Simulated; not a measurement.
## CsK$_{3}$: distorted cells

Level of theory: DFT PBE, scalar-relativistic, plane waves, PAW.

Settings: cutoff 420 eV, Γ-centred mesh 8×8×8 on the computed 4-atom cell, Gaussian smearing of 0.10 eV; no spin polarisation.

Reference cell:

```
CELL_PARAMETERS angstrom
-3.51216 3.51216 7.06359
3.51216 -3.51216 7.06359
3.51216 3.51216 -7.06359
ATOMIC_POSITIONS crystal
K 0.75000 0.25000 0.50000
K 0.25000 0.75000 0.50000
K 0.50000 0.50000 0.00000
Cs 0.00000 0.00000 0.00000
```

Each variant moves atoms of this cell by the vectors given, if any (Å), and then applies a symmetric strain (tensor components, Cartesian axes). The reference cell isn't relaxed at this level. Energies are per atom at zero smearing, counted from the lowest variant. Pressure is positive in compression.

1. no strain; moves: K3 (0.000, 0.150, 0.000)
2. strain (xx yy zz yz xz xy, %) -1.03 -1.03 -4.04 0.00 0.00 0.00
3. strain (xx yy zz yz xz xy, %) -1.72 -1.72 -3.22 0.00 0.00 0.00

```csv
variant,ΔE (meV/atom),P (GPa),largest force (eV/Å),space group
1,2.1,-0.11,0.06,Imm2
2,0.0,0.06,0.00,I4/mmm
3,0.2,0.08,0.00,I4/mmm
```

Cost: 3 timed runs behind this (PBE single point; inputs of 4 atoms) needed 22 to 78 s of wall time each, on one thread (processor not recorded). The program was a development build.
